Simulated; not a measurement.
Mg₂Sn (antifluorite type, space group Fm-3m)

```
Mg2Sn
1.0
    0.00000     3.38086     3.38086
    3.38086     0.00000     3.38086
    3.38086     3.38086     0.00000
Sn Mg
1 2
Cartesian
  0.00000   0.00000   0.00000
  1.69043   1.69043   1.69043
  5.07129   5.07129   5.07129
```

The slice is a {110} plane (indices of the conventional cell) through the point (0.000, 0.000, 0.000) (fractional), spanned by u = [100] and v = [1 -1 -1] in vectors of this cell: u (4.78 Å) and v (6.76 Å, at 90° to u). It covers one period; positions are fractions (u, v).

All values below come from r2SCAN (plane waves to 500 eV, PAW, scalar-relativistic). k mesh 12×12×12. Near the nuclei the fields are pseudised (PAW); where an atom keeps semicore shells as valence, they peak there. Mg2Sn was relaxed with its symmetry unable to fall.

Three fields on this plane, each scaled to ten steps between its own extremes (0 low, 9 high; the total valence density on a logarithmic scale, the potential cut 8 eV below its top; x marks points blanked near nuclei; v = 0 in the bottom row):

Map A
```
|xxxxx02577666677520xxxx|
|xxxxx03565444456530xxxx|
|xxxx0044421001244400xxx|
|xxx003431xxxxxx134300xx|
|00013441xxxxxxxx1443100|
|33455530xxxxxxxx0355543|
|7777652xxxxxxxxxx256777|
|8888751xxxxxxxxxx157888|
|9998752xxxxxxxxxx257899|
|99987630xxxxxxxx0367899|
|99998641xxxxxxxx1468999|
|999987631xxxxxx13678999|
|99998875420000245788999|
|99999887654444567889999|
|99999988776666778899999|
|99999998877777788999999|
|99999988776666778899999|
|99999887654444567889999|
|99998875420000245788999|
|999987631xxxxxx13678999|
|99998641xxxxxxxx1468999|
|99987630xxxxxxxx0367899|
|9998752xxxxxxxxxx257899|
|8888751xxxxxxxxxx157888|
|7777652xxxxxxxxxx256777|
|33455530xxxxxxxx0355543|
|00013441xxxxxxxx1443100|
|xxx003431xxxxxx134300xx|
|xxxx0044421001244400xxx|
|xxxxx03565444456530xxxx|
|xxxxx02577666677520xxxx|
|xxxxx02677777777620xxxx|
```

Map B
```
|xxxxx43456788765434xxxx|
|xxxxx44467899876444xxxx|
|xxxx4456789999876544xxx|
|xxx445578xxxxxx875544xx|
|22334567xxxxxxxx7654332|
|11124578xxxxxxxx8754211|
|0012468xxxxxxxxxx864210|
|0012468xxxxxxxxxx864210|
|0012468xxxxxxxxxx864210|
|00124689xxxxxxxx9864210|
|11124679xxxxxxxx9764211|
|111235689xxxxxx98653211|
|11123456899999986543211|
|11112345689999865432111|
|11112234578888754322111|
|11111234567887654321111|
|11112234578888754322111|
|11112345689999865432111|
|11123456899999986543211|
|111235689xxxxxx98653211|
|11124679xxxxxxxx9764211|
|00124689xxxxxxxx9864210|
|0012468xxxxxxxxxx864210|
|0012468xxxxxxxxxx864210|
|0012468xxxxxxxxxx864210|
|11124578xxxxxxxx8754211|
|22334567xxxxxxxx7654332|
|xxx445578xxxxxx875544xx|
|xxxx4456789999876544xxx|
|xxxxx44467899876444xxxx|
|xxxxx43456788765434xxxx|
|xxxxx43346788764334xxxx|
```

Map C
```
|xxxxx99754333345799xxxx|
|xxxxx99754322345799xxxx|
|xxxx9987543223457899xxx|
|xxx999764xxxxxx467999xx|
|88998765xxxxxxxx5678998|
|77777654xxxxxxxx4567777|
|6655544xxxxxxxxxx445556|
|4444333xxxxxxxxxx333444|
|2222222xxxxxxxxxx222222|
|11111111xxxxxxxx1111111|
|11111111xxxxxxxx1111111|
|000000011xxxxxx11000000|
|00000001112222111000000|
|00000001122222211000000|
|00000001122222211000000|
|00000001122222211000000|
|00000001122222211000000|
|00000001122222211000000|
|00000001112222111000000|
|000000011xxxxxx11000000|
|11111111xxxxxxxx1111111|
|11111111xxxxxxxx1111111|
|2222222xxxxxxxxxx222222|
|4444333xxxxxxxxxx333444|
|6655544xxxxxxxxxx445556|
|77777654xxxxxxxx4567777|
|88998765xxxxxxxx5678998|
|xxx999764xxxxxx467999xx|
|xxxx9987543223457899xxx|
|xxxxx99754322345799xxxx|
|xxxxx99754333345799xxxx|
|xxxxx99754333345799xxxx|
```

**Question.** Assign the maps to these fields: density of the lowest conduction band (whole band as if filled, smooth part); density of the highest valence band (whole band, smooth part); electrostatic potential energy of an electron, from the cell's mean.

**Answer.** A is the electrostatic potential energy of an electron, from the cell's mean; B is the density of the lowest conduction band (whole band as if filled, smooth part); C is the density of the highest valence band (whole band, smooth part).
